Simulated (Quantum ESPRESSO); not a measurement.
ZnGa3N4 (made-up cell), Ga4AsN3 (made-up cell), Al3GaP2CSe (made-up cell) (calculated)

All values are calculated (Quantum ESPRESSO 7.5). Calculation on a made-up crystal cell, not a measurement: periodic Kohn-Sham density functional theory in plane waves with PseudoDojo standard norm-conserving scalar-relativistic pseudopotentials, each functional with its own files (v0.5 for PBE, v0.4.1 for LDA and PBEsol), no spin polarisation, no spin-orbit coupling, atoms not relaxed, stress positive in tension, energies less a fixed whole-eV offset for each atom's element; levels are Kohn-Sham levels at fractions of this cell's reciprocal vectors, counted from the reference band (half the neutral cell's valence electrons, rounded up) at Gamma; error bars cover cutoff and k-mesh only, not smearing or the files; added strain carries the atoms with the cell, and shear is the tensor component; each bar is the largest change over components, and at least 0.002 eV, 0.002 eV per angstrom or 0.02 GPa; energies are for the whole cell, and the offsets were chosen from early runs and are not element reference energies.

Common to all runs: functional pbe; scf tolerance 1e-07 eV; electrons removed 0.

(1) ZnGa3N4 (made-up cell)

Unstrained structure:
```
cell vectors (Å)
   3.2959     0.0000     0.0000
   0.0000     5.7087     0.0000
   0.0000     0.0000     5.3822
atoms (fractions of the cell vectors)
Ga  0.00252 -0.01074  0.00329
Zn  0.48818  0.49495  0.00860
Ga  0.50105  0.17335  0.50197
Ga  0.02012  0.67618  0.50595
N  -0.00143 -0.00149  0.37169
N   0.51710  0.49400  0.38049
N   0.48354  0.16746  0.87438
N  -0.00780  0.65786  0.87124
```

- lattice type: wurtzite
- cutoff: 1143 eV
- fermi dirac smearing: 0.1 eV
- added strain kind: uniform
- added strain: 0.0157
- k mesh: 7 x 6 x 6, shifted by half a step
- structure shown: before the added strain of 0.0157
- free energy less offsets: -2.045 eV
- smearing term minus ts: -0.09954 eV
- scf iterations: 13
- pressure: -13.42 GPa
- stress xx: 15.22 GPa
- stress yy: 13.16 GPa
- stress zz: 11.89 GPa
- stress yz: 0.5612 GPa
- stress xz: -0.0658 GPa
- stress xy: -0.4213 GPa
- fermi level: -0.538 eV
- reference band: 40
- error bar energy: 0.00445 eV
- error bar stress: 0.04032 GPa
- error bar force: 0.00682 eV/Å
- error bar next band up: 0.003094 eV
- error bar fermi level: 0.002756 eV
- error bars from: tighter rerun of a related cell

Atoms:
```tsv
atoms element	atom site	atom energy offset (eV)
Ga	1	-2080
Zn	2	-5687
Ga	3	-2080
Ga	4	-2080
N	5	-283
N	6	-283
N	7	-283
N	8	-283
```

Forces:
```tsv
site	x (eV/Å)	y (eV/Å)	z (eV/Å)
1	-0.272	0.4165	-0.4304
2	0.1456	0.01362	-0.1146
3	-0.02631	-0.2819	0.03938
4	-0.2387	-0.8508	-0.2909
5	0.1337	0.1691	0.3134
6	-0.176	0.7123	0.5439
7	0.3258	-1.136	-0.05806
8	0.108	0.9573	-0.002678
```

Levels:
```tsv
level k point	next band up (eV)
Gamma	0.798
(1/2,1/2,1/2)	3.429
(0.15,0,0)	1.983
(0,0.15,0)	1.353
(0,0,0.15)	1.429
```

(2) Ga4AsN3 (made-up cell)

Unstrained structure:
```
cell vectors (Å)
   3.3039    -0.0403     0.0428
  -0.0699     5.7878     0.0166
   0.0699     0.0157     5.3880
atoms (fractions of the cell vectors)
Ga  0.01969 -0.00067 -0.00303
Ga  0.50056  0.51067 -0.00019
Ga  0.50244  0.16364  0.49393
Ga  0.01222  0.66606  0.50620
N  -0.01728  0.00419  0.37757
N   0.49869  0.50206  0.36866
N   0.50590  0.17183  0.86362
As  0.01237  0.66981  0.87746
```

* lattice type: wurtzite
* cutoff: 1143 eV
* fermi dirac smearing: 0.025 eV
* added strain kind: zz
* added strain: 0.0191
* k mesh: 5 x 4 x 4, shifted by half a step
* structure shown: before the added strain of 0.0191
* free energy less offsets: 2.136 eV
* smearing term minus ts: 0 eV
* scf iterations: 12
* pressure: 24.67 GPa
* stress xx: -29.81 GPa
* stress yy: -22.74 GPa
* stress zz: -21.47 GPa
* stress yz: 0.08493 GPa
* stress xz: 1.901 GPa
* stress xy: -1.642 GPa
* reference band: 41
* error bar energy: 0.02034 eV
* error bar stress: 0.2038 GPa
* error bar force: 0.007444 eV/Å
* error bar next band up: 0.002166 eV
* error bars from: tighter rerun of a related cell

Atoms:
```tsv
atoms element	atom site	atom energy offset (eV)
Ga	1	-2080
Ga	2	-2080
Ga	3	-2080
Ga	4	-2080
N	5	-283
N	6	-283
N	7	-283
As	8	-2887
```

Forces:
```tsv
site	x (eV/Å)	y (eV/Å)	z (eV/Å)
1	-0.4818	8.062	2.619
2	-0.0491	-8.333	5.528
3	-0.5022	0.5754	0.109
4	-0.4598	-0.0747	-7.907
5	0.8423	-0.3544	-0.5693
6	0.2211	-0.1372	0.3122
7	0.2971	0.106	0.7037
8	0.1326	0.1553	-0.7955
```

Levels:
```tsv
level k point	next band up (eV)
Gamma	0.9888
(1/2,1/2,1/2)	1.961
(0.15,0,0)	2.042
(0,0.15,0)	1.471
(0,0,0.15)	1.615
```

(3) Ga4AsN3 (made-up cell)

Structure as in entry 2.

- lattice type: wurtzite
- cutoff: 1143 eV
- fermi dirac smearing: 0.025 eV
- added strain kind: zz
- added strain: 0.0218
- k mesh: 5 x 4 x 4, shifted by half a step
- structure shown: before the added strain of 0.0218
- free energy less offsets: 2.1 eV
- smearing term minus ts: 0 eV
- scf iterations: 12
- pressure: 24.12 GPa
- stress xx: -29.58 GPa
- stress yy: -22.52 GPa
- stress zz: -20.27 GPa
- stress yz: 0.08896 GPa
- stress xz: 1.892 GPa
- stress xy: -1.647 GPa
- reference band: 41
- error bar energy: 0.02034 eV
- error bar stress: 0.2038 GPa
- error bar force: 0.007444 eV/Å
- error bar next band up: 0.002166 eV
- error bars from: tighter rerun of a related cell

Atoms:
```tsv
atoms element	atom site	atom energy offset (eV)
Ga	1	-2080
Ga	2	-2080
Ga	3	-2080
Ga	4	-2080
N	5	-283
N	6	-283
N	7	-283
As	8	-2887
```

Forces:
```tsv
site	x (eV/Å)	y (eV/Å)	z (eV/Å)
1	-0.4793	8.05	2.622
2	-0.05044	-8.318	5.547
3	-0.5015	0.5742	0.1173
4	-0.4564	-0.07277	-7.772
5	0.8414	-0.3562	-0.5683
6	0.2197	-0.1332	0.2998
7	0.295	0.1046	0.6911
8	0.1316	0.152	-0.9363
```

Levels:
```tsv
level k point	next band up (eV)
Gamma	0.9696
(1/2,1/2,1/2)	1.954
(0.15,0,0)	2.023
(0,0.15,0)	1.454
(0,0,0.15)	1.6
```

(4) Ga4AsN3 (made-up cell)

Structure as in entry 2.

* lattice type: wurtzite
* cutoff: 1143 eV
* fermi dirac smearing: 0.025 eV
* added strain kind: zz
* added strain: 0.0248
* k mesh: 5 x 4 x 4, shifted by half a step
* structure shown: before the added strain of 0.0248
* free energy less offsets: 2.063 eV
* smearing term minus ts: 0 eV
* scf iterations: 13
* pressure: 23.53 GPa
* stress xx: -29.33 GPa
* stress yy: -22.29 GPa
* stress zz: -18.98 GPa
* stress yz: 0.09183 GPa
* stress xz: 1.884 GPa
* stress xy: -1.654 GPa
* reference band: 41
* error bar energy: 0.02034 eV
* error bar stress: 0.2038 GPa
* error bar force: 0.007444 eV/Å
* error bar next band up: 0.002166 eV
* error bars from: tighter rerun of a related cell

Atoms:
```tsv
atoms element	atom site	atom energy offset (eV)
Ga	1	-2080
Ga	2	-2080
Ga	3	-2080
Ga	4	-2080
N	5	-283
N	6	-283
N	7	-283
As	8	-2887
```

Forces:
```tsv
site	x (eV/Å)	y (eV/Å)	z (eV/Å)
1	-0.4766	8.039	2.625
2	-0.05279	-8.303	5.567
3	-0.5007	0.573	0.1235
4	-0.4527	-0.07058	-7.626
5	0.8404	-0.358	-0.5659
6	0.2183	-0.1289	0.2868
7	0.2928	0.1034	0.6797
8	0.1312	0.1445	-1.09
```

Levels:
```tsv
level k point	next band up (eV)
Gamma	0.9483
(1/2,1/2,1/2)	1.944
(0.15,0,0)	2.001
(0,0.15,0)	1.435
(0,0,0.15)	1.584
```

(5) Al3GaP2CSe (made-up cell)

Unstrained structure:
```
cell vectors (Å)
   5.5332    -0.0142     0.1050
  -0.0142     5.3671     0.0039
   0.1050     0.0039     5.3494
atoms (fractions of the cell vectors)
Al -0.00036 -0.00039 -0.00495
Al -0.01218  0.49866  0.50053
Ga  0.49669 -0.01868  0.51759
Al  0.50581  0.49540  0.00081
P   0.25380  0.25241  0.23000
Se  0.25623  0.74555  0.74481
C   0.74753  0.23795  0.75171
P   0.75498  0.73315  0.26129
```

* lattice type: zincblende/diamond
* cutoff: 1170 eV
* fermi dirac smearing: 0.025 eV
* added strain kind: biaxial xx and yy
* added strain: -0.0248
* k mesh: 4 x 4 x 4, shifted by half a step
* structure shown: before the added strain of -0.0248
* free energy less offsets: 3.083 eV
* smearing term minus ts: 0 eV
* scf iterations: 12
* pressure: 4.834 GPa
* stress xx: -4.742 GPa
* stress yy: -4.945 GPa
* stress zz: -4.815 GPa
* stress yz: 3.163 GPa
* stress xz: 4.302 GPa
* stress xy: -3.061 GPa
* reference band: 26
* error bar energy: 0.006708 eV
* error bar stress: 0.02 GPa
* error bar force: 0.002908 eV/Å
* error bar next band up: 0.002 eV
* error bars from: tighter rerun of a related cell

Atoms:
```tsv
atoms element	atom site	atom energy offset (eV)
Al	1	-64
Al	2	-64
Ga	3	-2080
Al	4	-64
P	5	-189
Se	6	-3300
C	7	-163
P	8	-189
```

Forces:
```tsv
site	x (eV/Å)	y (eV/Å)	z (eV/Å)
1	-3.04	2.591	-0.5625
2	-1.506	-3.766	1.305
3	4.1	5.013	-1.724
4	3.34	-2.173	-1.509
5	-0.6478	-0.9331	1.741
6	-1.944	-2.183	1.615
7	0.2534	0.4623	0.2126
8	-0.5558	0.9893	-1.077
```

Levels:
```tsv
level k point	next band up (eV)
Gamma	0.4632
(1/2,1/2,1/2)	1.009
(0.15,0,0)	0.7549
(0,0.15,0)	0.7532
(0,0,0.15)	0.7591
```

(6) Al3GaP2CSe (made-up cell)

Structure as in entry 5.

- lattice type: zincblende/diamond
- cutoff: 1170 eV
- fermi dirac smearing: 0.025 eV
- added strain kind: biaxial xx and yy
- added strain: -0.0182
- k mesh: 4 x 4 x 4, shifted by half a step
- structure shown: before the added strain of -0.0182
- free energy less offsets: 3.03 eV
- smearing term minus ts: 0 eV
- scf iterations: 12
- pressure: 3.531 GPa
- stress xx: -3.241 GPa
- stress yy: -3.569 GPa
- stress zz: -3.783 GPa
- stress yz: 3.008 GPa
- stress xz: 4.129 GPa
- stress xy: -2.898 GPa
- reference band: 26
- error bar energy: 0.006708 eV
- error bar stress: 0.02 GPa
- error bar force: 0.002908 eV/Å
- error bar next band up: 0.002 eV
- error bars from: tighter rerun of a related cell

Atoms:
```tsv
atoms element	atom site	atom energy offset (eV)
Al	1	-64
Al	2	-64
Ga	3	-2080
Al	4	-64
P	5	-189
Se	6	-3300
C	7	-163
P	8	-189
```

Forces:
```tsv
site	x (eV/Å)	y (eV/Å)	z (eV/Å)
1	-2.972	2.549	-0.537
2	-1.493	-3.695	1.244
3	4.013	4.88	-1.657
4	3.26	-2.174	-1.443
5	-0.6372	-0.8917	1.665
6	-1.884	-2.1	1.554
7	0.2505	0.4632	0.2193
8	-0.5381	0.9676	-1.046
```

Levels:
```tsv
level k point	next band up (eV)
Gamma	0.4613
(1/2,1/2,1/2)	0.9523
(0.15,0,0)	0.7529
(0,0.15,0)	0.7572
(0,0,0.15)	0.7521
```
